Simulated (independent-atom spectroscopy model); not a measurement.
Calculated for a thin film: kinematic factor at the mean atomic weight, Rutherford cross section in the laboratory frame with L'Ecuyer screening, area = atoms × cross section. Energy loss, isotope splitting and nuclear resonances are left out, resolution is ideal, and atoms about as light as the ion give no peak. Conditions: 2.3 MeV ⁴He ions, scattering angle 160°.

Problem. Which composition gives this spectrum?

| energy (keV) | relative intensity |
| --- | --- |
| 508 | 0.22 |
| 1627 | 2.5 |
| 2121 | 100.0 |

In this model the signal per atom, relative to the largest, is 0.00324 for the peak at 508, 0.0742 for the peak at 1627, 1.00 for the peak at 2121.

A. ScB₄Ir₃
B. Sc₃B₂Ir₅
C. ScBIr₃
D. ScB₂Ir₃

Solution. D. Assignments: 508 B, 1627 Sc, 2121 Ir. Intensity over signal per atom gives B 0.22/0.00324 ≈ 67, Sc 2.5/0.0742 ≈ 33, Ir 100.0/1.00 ≈ 100, in the ratio 2 : 1 : 3.
